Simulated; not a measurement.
Q: NiSb (NiAs type, P6_3/mmc) is relaxed with PBEsol (plane waves, PAW). What lattice parameters of the conventional cell result?

A: a = 3.914 Å, c = 5.074 Å.

Q: Is it a metal or does it have a gap at this level?

A: No gap at this level.

The cell was relaxed with PBEsol under the symmetry of its start; of distortions, only those at the zone centre were tested. The workflow began spin-polarised and lost its moments. Scalar-relativistic: spin–orbit coupling is off unless named, which matters more the heavier the elements.

Potentials: the later of the program's two PAW sets.
